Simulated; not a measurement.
A run. Input:

Input:
```yaml
crystal:
  lattice:
    - [4.6674386272, 0.0, 0.0]
    - [0.0, 4.6674386272, 0.0]
    - [0.0, 0.0, 9.2645383836]
  atoms:
    - { symbol: Mg, position: [0.0, 0.0, 0.0] }
    - { symbol: Mg, position: [0.5, 0.5, 0.5] }
    - { symbol: Sb, position: [0.5, 0.5, 0.8323074971] }
    - { symbol: Sb, position: [0.5, 0.5, 0.1676925029] }
    - { symbol: Sb, position: [0.0, 0.0, 0.3323074971] }
    - { symbol: Sb, position: [0.0, 0.0, 0.6676925029] }
    - { symbol: O, position: [0.6984468377, 0.6984468377, 0.6720055757] }
    - { symbol: O, position: [0.3015531623, 0.3015531623, 0.3279944243] }
    - { symbol: O, position: [0.8015531623, 0.1984468377, 0.1720055757] }
    - { symbol: O, position: [0.1984468377, 0.8015531623, 0.8279944243] }
    - { symbol: O, position: [0.3015531623, 0.3015531623, 0.6720055757] }
    - { symbol: O, position: [0.6984468377, 0.6984468377, 0.3279944243] }
    - { symbol: O, position: [0.1984468377, 0.8015531623, 0.1720055757] }
    - { symbol: O, position: [0.8015531623, 0.1984468377, 0.8279944243] }
    - { symbol: O, position: [0.310091056, 0.310091056, 0.0] }
    - { symbol: O, position: [0.689908944, 0.689908944, 0.0] }
    - { symbol: O, position: [0.189908944, 0.810091056, 0.5] }
    - { symbol: O, position: [0.810091056, 0.189908944, 0.5] }
kpoints:
  mp_grid: { grid: [6, 6, 3] }
hamiltonian:
  xc: r2scan
  pseudopotentials: { kind: paw }
scf:
  occupations: { method: gaussian, width: 0.01 }
relax:
  f_tol: 0.01
  max_steps: 60
  cell: { stress_tol: 0.03 }
output: { eigenvalues: true }
```

Output (shortened):

```
Pseudopotential: Mg, paw, valence charge 10
Pseudopotential: Sb, paw, valence charge 15
Pseudopotential: O, paw, valence charge 6
Functional definition: r2SCAN
Crystal: 18 atoms, lattice volume = 201.828 Å³
Basis set: ecut = 500 eV, 5105 PW (Γ), exchange–correlation on 144×144×288 points (64 copies of the dense FFT grid, shifted against one another)
Bands: 94, of which v1, the nominal top of the filled ones, is band 76 counted from 1 (75 counted from 0)
Symmetry: 16 space group operations
Space group: P42/mnm (ITA 136), of the structure as read, at distance tolerance 5.9e-5 Å
k-points: 20 of 108
SCF iter   1: F=—  HF=-36675.900883 eV  |F-HF|=—  |Δ(HF+E_count)|=         —  Δρ=1.06e-2  dr2=1.87e-1  dr2_τ=9.33e-1  ethr=1.77e-3  ⟨swp⟩=5.2  Hψ=7450  notcnv=0  defer=121
preconditioner: auto → Resta (q_TF=auto, 2.602 Å⁻¹)
SCF iter   2: F=—  HF=-36676.281914 eV  |F-HF|=—  |Δ(HF+E_count)|=   3.81e-1  Δρ=6.19e-3  dr2=4.26e-2  dr2_τ=3.58e-3  ethr=1.23e-4  ⟨swp⟩=2.8  Hψ=3408  notcnv=0  defer=266
SCF iter   3: F=—  HF=-36676.280557 eV  |F-HF|=—  |Δ(HF+E_count)|=   1.36e-3  Δρ=1.46e-3  dr2=3.19e-3  dr2_τ=5.26e-4  ethr=2.80e-5  ⟨swp⟩=2.9  Hψ=2929  notcnv=0  defer=266
SCF iter   4: F=—  HF=-36676.280462 eV  |F-HF|=—  |Δ(HF+E_count)|=   9.56e-5  Δρ=5.67e-4  dr2=4.72e-4  dr2_τ=9.81e-5  ethr=2.10e-6  ⟨swp⟩=2.0  Hψ=2701  notcnv=0  defer=266
SCF iter   5: F=—  HF=-36676.280377 eV  |F-HF|=—  |Δ(HF+E_count)|=   8.47e-5  Δρ=1.35e-4  dr2=2.24e-5  dr2_τ=2.77e-6  ethr=3.11e-7  ⟨swp⟩=2.0  Hψ=2797  notcnv=0  defer=266
SCF iter   6: F=—  HF=-36676.280547 eV  |F-HF|=—  |Δ(HF+E_count)|=   1.70e-4  Δρ=3.61e-5  dr2=2.34e-6  dr2_τ=2.30e-7  ethr=1.47e-8  ⟨swp⟩=2.0  Hψ=2812  notcnv=0  defer=266
SCF iter   7: F=-36676.280547 eV  HF=-36676.280547 eV  |F-HF|=2.39e-8  |Δ(HF+E_count)|=   3.67e-7  Δρ=6.49e-6  dr2=7.16e-8  dr2_τ=7.31e-9  ethr=6.58e-11  ⟨swp⟩=12.8  Hψ=11723  notcnv=0
SCF 1 converged in 7 iterations: F = -36676.280547 eV  dr2 = 7.16e-8
relax step   1: F+E_penalty+E_count = -36676.28054679 eV  Δ(F+E_penalty+E_count) = +0.000e0 eV  max|allowed force component| = 1.341e-3 eV/Å  Δτ_max = 0.0000 Å  P = -0.005 GPa  Ω = 201.828 Å³  (7 SCF iters, dr2 threshold 1.00e-7 eV, accepted)
Crystal: 18 atoms, lattice volume = 201.828 Å³
iter 1 solved again at ethr=3.51e-8 eV; its pass at ethr=3.10e-3 eV (dr2=5.34e-5 eV) is discarded
SCF iter   1: F=—  HF=-36676.280386 eV  |F-HF|=—  |Δ(HF+E_count)|=         —  Δρ=6.41e-6  dr2=7.28e-8  dr2_τ=7.18e-9  ethr=3.51e-8  ⟨swp⟩=5.9  Hψ=14202  notcnv=0
preconditioner: auto → Resta (q_TF=auto, 2.602 Å⁻¹)
SCF iter   2: F=—  HF=-36676.280547 eV  |F-HF|=—  |Δ(HF+E_count)|=   1.60e-4  Δρ=4.22e-6  dr2=2.80e-8  dr2_τ=2.25e-9  ethr=4.79e-11  ⟨swp⟩=3.0  Hψ=3963  notcnv=0
SCF iter   3: F=—  HF=-36676.280547 eV  |F-HF|=—  |Δ(HF+E_count)|=   1.51e-8  Δρ=1.75e-6  dr2=5.94e-9  dr2_τ=8.60e-10  ethr=1.84e-11  ⟨swp⟩=2.0  Hψ=2529  notcnv=0
SCF iter   4: F=—  HF=-36676.280547 eV  |F-HF|=—  |Δ(HF+E_count)|=  7.79e-10  Δρ=3.40e-7  dr2=1.37e-10  dr2_τ=2.20e-11  ethr=3.91e-12  ⟨swp⟩=2.0  Hψ=2781  notcnv=0
SCF iter   5: F=-36676.280547 eV  HF=-36676.280547 eV  |F-HF|=2.91e-11  |Δ(HF+E_count)|=  4.37e-11  Δρ=1.28e-7  dr2=2.35e-11  dr2_τ=3.82e-12  ethr=1.00e-12  ⟨swp⟩=5.7  Hψ=7249  notcnv=0
SCF 2 converged in 5 iterations: F = -36676.280547 eV  dr2 = 2.35e-11
relax step   2: F+E_penalty+E_count = -36676.28054680 eV  Δ(F+E_penalty+E_count) = -9.342e-9 eV  max|allowed force component| = 1.327e-3 eV/Å  Δτ_max = 0.0000 Å  P = -0.005 GPa  Ω = 201.828 Å³  stress off target by 1.00e-2 GPa  SCF on the basis re-selected at …
basis re-selected at this cell: Δ(F+E_penalty+E_count) = -9.342e-9 eV, ΔP =  0.000 GPa vs the last step
the relaxation is at rest under the 16 symmetry operations that the run kept from its start: a minimum is not shown …
SCF converged after 5 iterations
Stability not checked: this state was not tested for a lower state beside it, because too few of the mixer's solves of this state at the end of the SCF gave a …
Free energy (F): -36676.280547 eV
Harris-Foulkes:  -36676.280547 eV  (|F-HF|=2.91e-11)
Internal energy: -36676.280547 eV  (E = F + TS)
E sigma→0 (E₀):  -36676.280547 eV
Fermi energy:    9.618810 eV
--- Per-component energies (eV) ---
  E_band       = -1344.993993
  E_kinetic    = 3120.598668
  E_local      = -12669.114898  (includes V_loc(G=0)·N_el)
  E_nonlocal   = 2253.939460
  E_hartree    = 5114.470396
  E_xc         = -1446.241685
  E_vxc        = -1759.046827  (∫ρ·V_xc dr)
  E_paw        = -20966.803734  (= ΣΔE_a)
  E_vpaw       = -2632.877704  (= ΣTr[D̂ρ^β])
  E_aug_tail   = 0.012541  (compensation charges beyond the density's cutoff)
  E_vtau       = 112.553926  (kinetic-family band-sum trace: ∫τ·v_τ [+ j·A + Jᵃ·Aᵃ] dr)
  E_ewald      = -12084.729736
  E_core_change = 1.588441  (= ΣΔE_core)
  E_smearing   =  0.000000  (= −TS)
  E_closure    =  0.000000  (closes the sum)
  Σ components = -36676.280547   (vs F -36676.280547, Δ=0.00e0)
  [band-id]    e_kinetic+e_local+e_nonlocal+2·e_hartree+e_vxc+e_vpaw+e_augmentation_tail+e_vtau = -1344.994042   (vs E_band -1344.993993, Δ=-4.91e-5)
--- Forces (eV/Å), atoms counted from 1 ---
  atom   1  Mg     0.00000000     0.00000000     0.00000000
  atom   2  Mg     0.00000000     0.00000000     0.00000000
  atom   3  Sb     0.00000000     0.00000000    -0.00132668
  atom   4  Sb     0.00000000     0.00000000     0.00132668
  atom   5  Sb     0.00000000     0.00000000    -0.00132668
  atom   6  Sb     0.00000000     0.00000000     0.00132668
  atom   7  O     -0.00105830    -0.00105830     0.00099993
  atom   8  O      0.00105830     0.00105830    -0.00099993
  atom   9  O      0.00105830    -0.00105830     0.00099993
  atom  10  O     -0.00105830     0.00105830    -0.00099993
  atom  11  O      0.00105830     0.00105830     0.00099993
  atom  12  O     -0.00105830    -0.00105830    -0.00099993
  atom  13  O     -0.00105830     0.00105830     0.00099993
  atom  14  O      0.00105830    -0.00105830    -0.00099993
  atom  15  O      0.00039890     0.00039890     0.00000000
  atom  16  O     -0.00039890    -0.00039890     0.00000000
  atom  17  O     -0.00039890     0.00039890     0.00000000
  atom  18  O      0.00039890    -0.00039890     0.00000000
  max |Σ_I F_I| component: 9.11e-18 eV/Å
--- Stress (GPa, compression-positive) ---
       -0.002209       0.000000       0.000000
        0.000000      -0.002209       0.000000
        0.000000       0.000000      -0.010044
  P = ⅓ Tr σ = -0.0048 GPa (-0.048 kbar)
--- Band table (eV; the first three rows and the last of 20) ---
  k-point 0: bands = ["-66.3933", "-66.3933", "-31.5315", "-31.5314", "-31.5118", "-31.5118", "-31.4921", "-31.4921", "-21.0738", "-21.0344", "-21.0344", "-21.0053", "-20.9570", "-20.9126", "-20.9126", "-20.8678", "-20.8087", "-20.7814", "-20.7398", …
  k-point 1: bands = ["-66.3933", "-66.3933", "-31.5315", "-31.5315", "-31.5118", "-31.5118", "-31.4921", "-31.4921", "-21.0626", "-21.0344", "-21.0344", "-21.0326", "-20.9261", "-20.9126", "-20.9126", "-20.8866", "-20.7997", "-20.7869", "-20.7388", …
  k-point 2: bands = ["-66.3933", "-66.3933", "-31.5315", "-31.5314", "-31.5118", "-31.5118", "-31.4922", "-31.4922", "-21.0817", "-21.0439", "-21.0187", "-21.0055", "-20.9552", "-20.9302", "-20.9034", "-20.8595", "-20.8077", "-20.7843", "-20.7386", …
  k-point 19: bands = ["-66.3933", "-66.3933", "-31.5314", "-31.5314", "-31.5119", "-31.5119", "-31.4923", "-31.4923", "-21.0357", "-21.0357", "-21.0166", "-21.0166", "-20.9410", "-20.9410", "-20.9134", "-20.9134", "-20.7987", "-20.7987", "-20.7322", …
--- Relaxed structure (1 steps of the walk, 1 accepted, 1 SCFs on fresh bases) ---
  F+E_penalty+E_count = -36676.28054680 eV   max|allowed force component| = 1.327e-3 eV/Å   (the final SCF, on the basis selected at the relaxed cell)
  cell:  # Å, volume = 201.8278 Å³
    - [4.6674386272, 0.0, 0.0]
    - [0.0, 4.6674386272, 0.0]
    - [0.0, 0.0, 9.2645383836]
  atoms:
    - { symbol: Mg, position: [0.0, 0.0, 0.0] }
    - { symbol: Mg, position: [0.49999999999999994, 0.49999999999999994, 0.49999999999999994] }
    - { symbol: Sb, position: [0.49999999999999994, 0.49999999999999994, 0.8323074970999998] }
    - { symbol: Sb, position: [0.49999999999999994, 0.49999999999999994, 0.16769250289999998] }
    - { symbol: Sb, position: [0.0, 0.0, 0.33230749709999996] }
    - { symbol: Sb, position: [0.0, 0.0, 0.6676925028999999] }
    - { symbol: O, position: [0.6984468377, 0.6984468377, 0.6720055756999999] }
    - { symbol: O, position: [0.3015531623, 0.3015531623, 0.3279944242999999] }
    - { symbol: O, position: [0.8015531622999998, 0.1984468377, 0.17200557569999997] }
    - { symbol: O, position: [0.1984468377, 0.8015531622999998, 0.8279944242999999] }
    - { symbol: O, position: [0.3015531623, 0.3015531623, 0.6720055756999999] }
    - { symbol: O, position: [0.6984468377, 0.6984468377, 0.3279944242999999] }
    - { symbol: O, position: [0.1984468377, 0.8015531622999998, 0.17200557569999997] }
    - { symbol: O, position: [0.8015531622999998, 0.1984468377, 0.8279944242999999] }
    - { symbol: O, position: [0.310091056, 0.310091056, 0.0] }
    - { symbol: O, position: [0.689908944, 0.689908944, 0.0] }
    - { symbol: O, position: [0.18990894399999997, 0.8100910559999999, 0.49999999999999994] }
    - { symbol: O, position: [0.8100910559999999, 0.18990894399999997, 0.49999999999999994] }
```

Cost: about 2.5 core-minutes (a rough figure) on shared cores.

Space group P4_2/mnm. The workflow started from a Materials Project entry (that database holds measured and hypothetical structures alike); the Crystallography Open Database files this formula in space group No. 136, but the cells were not matched. Its standing as an ambient phase is unchecked. Symmetry was held in the r²SCAN relaxation; its stability against distortions is not shown here. Spin–orbit coupling is left out wherever it is not named.

Potentials: the later of the program's two PAW sets.

The program is a plane-wave DFT code.
